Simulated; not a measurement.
Is this La2SiF2 stable against decomposition?

The calculation used DFT PBE, scalar-relativistic, plane waves, PAW. All cells share a 420 eV cutoff and Γ-centred k meshes spaced at most about 0.3 Å⁻¹ (about 0.25 or finer for metals, 2π included). No spin polarisation.

The zero of energy is the elements' standard structures at the same level (F₂ as a molecule); no fitted shifts are applied.

All energies are static (0 K, no zero-point motion).

The competitors are the elements and 7 reference phases of this chemical system (from databases or known types: La5Si3, La5Si4, LaF2, LaF3, LaSi, LaSi2, SiF4), relaxed at the same level; other known phases may be missing.

The candidate was reached from: Pr2SbO2 type (C2/m), changed on relaxing.

```
La Si F
1.0
    -1.94280    1.94280    6.76448
     1.94280   -1.94280    6.76448
     1.94280    1.94280   -6.76448
La Si F
2 1 2
Direct
  0.37313 0.37313 0.00000
  0.62687 0.62687 0.00000
  0.00000 0.00000 0.00000
  0.25000 0.75000 0.50000
  0.75000 0.25000 0.50000
```

Q: Into what would it decompose?

A: Its formation energy is -2.442 eV/atom. The lowest competing mixture at this composition is this:

```csv
phase,space group,source,share of atoms,ΔE_f (eV/atom)
LaF3,P-3c1 (No. 165),Materials Project,0.5333,-4.139
LaSi,Cmcm (No. 63),Materials Project,0.2000,-0.750
La5Si3,I4/mcm (No. 140),Materials Project,0.2667,-0.602
```

The mixture lies at -2.518 eV/atom, and the candidate lies 76 meV/atom above it. The candidate matches no cell in the subsets of the Crystallography Open Database and the Materials Project at hand. It is metastable at best. Whether it is a true minimum wasn't tested by phonons.
